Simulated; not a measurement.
antiNiAs-structured RaS

Level of theory: DFT, PBEsol, scalar-relativistic, no spin polarisation; plane waves to 600 eV with PAW datasets, 6×6×4 k-mesh, Gaussian smearing of 0.05 eV; PAW files: the program's generated set soft_2.

```
CELL_PARAMETERS angstrom
4.46840 0.00000 0.00000
-2.23420 3.86974 0.00000
0.00000 0.00000 7.85992
ATOMIC_POSITIONS crystal
Ra 0.33333 0.66667 0.25000
Ra 0.66667 0.33333 0.75000
S 0.00000 0.00000 0.00000
S 0.00000 0.00000 0.50000
```

This is a trial structure: the heavier alkaline earths' oxides and chalcogenides take the rock-salt structure.

The cell above was scaled in volume, and shape and atoms were relaxed at each volume within its symmetry. Energies are counted from the cell above.

| V (Å³/atom) | ΔE (meV/atom) | P (GPa) | gap on the mesh (eV) |
| --- | --- | --- | --- |
| 32.62 | 7.5 | 1.8 | 1.98 |
| 33.30 | 1.8 | 0.9 | 2.00 |
| 33.98 | 0.0 | 0.0 | 2.03 |
| 34.66 | 1.7 | -0.8 | 2.02 |
| 35.34 | 6.4 | -1.5 | 1.97 |

**Question.** What do the points give for the equilibrium volume, the bulk modulus and its pressure derivative (third-order Birch–Murnaghan)?

**Answer.** V0 = 33.98 Å³/atom, B0 = 41 GPa, B0′ = 4.2.

B0·V0 = 40.9 GPa × 33.98 Å³ = 8.69 eV/atom sets the scale: near the minimum ΔE ≈ ½ B0 V0 x², with x = V/V0 − 1, and a pressure of 0.4 GPa squeezes the volume by about 1 %. At the ends of the curve: x = −4.0 % predicts 7.0 meV/atom and the run gives 7.5; x = +4.0 % predicts 6.9 meV/atom and the run gives 6.4. The lopsidedness is anharmonic: atoms resist being pushed together more than being pulled apart.

Semilocal functionals underestimate band gaps, commonly by a third or more. No spin–orbit coupling, a notable omission for heavy elements.

Wall-clock times with 4 atoms in the input, where recorded: PBEsol fixed-volume relaxation (4 runs), 12 to 17 s each; PBEsol single point, 27 s. They ran on 4 threads (processor not recorded). The times give a sense of scale, and aren't a controlled comparison. The program was a development build.
